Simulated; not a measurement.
The calculation used an electronic-structure code, DFT PBE, scalar-relativistic, plane waves, PAW. Settings: cutoff 420 eV, Γ-centred meshes spaced at most about 0.3 Å⁻¹, and about 0.25 Å⁻¹ or finer for metals (2π included), Gaussian smearing. Spin is collinear in cells that carry moments; the others ran without spin or lost their moments.

These are static total energies at zero pressure.

Question: Which of these relaxed structures of Ca2SiN is the lowest in energy?
A.
(parallel moments up to 1.0 μB)
```xyz
4
Lattice="3.9680 0.0000 0.0000 0.0000 3.9680 0.0000 0.0000 0.0000 5.7097" Properties=species:S:1:pos:R:3 pbc="T T T"
Ca    0.0000    0.0000    2.8548
Ca    1.9840    1.9840    0.0000
Si    1.9840    1.9840    2.8548
N     0.0000    0.0000    0.0000
```

B.
(no moments)
```xyz
4
Lattice="4.6742 0.0000 0.0000 0.0000 4.6742 0.0000 0.0000 0.0000 3.5124" Properties=species:S:1:pos:R:3 pbc="T T T"
Ca    0.0000    2.3371    1.7562
Ca    2.3371    0.0000    1.7562
Si    2.3371    2.3371    0.0000
N     0.0000    0.0000    0.0000
```

Answer: B. The other, A, lies 107 meV/atom higher. Forms: B P4/mmm; A P4/mmm. Counting Ca or Si atoms around N (for each partner element, those within 1.25 times its shortest distance or 1.15 times the sum of covalent radii, where it is the nearest in units of that sum or under 1.3; the shortest distance is added where it exceeds 1.18 times the sum of covalent radii): B has N 8 from 2.9 Å; A has N 6. Both come from invented guesses. The lowest form computed isn't among them: it has space group P4/mmm (No. 123), 17.5 Å³/atom and lies 0.47 eV/atom below the best shown. Even the lowest of the cells shown lies +0.19 eV/atom against the elements.

In P4/mmm at 19.2 Å³/atom an odd number of electrons in the primitive cell allows no gap without spin; a larger cell or a magnetic state could open one. A magnetic state wasn't ruled out in cells without spin, among them P4/mmm at 19.2 Å³/atom. The magnetic state reached may not be the lowest. Cells relaxed within their symmetry can be saddle points. Some structure types and database cells were kept out of the candidates from the start, so a known form may be missing.
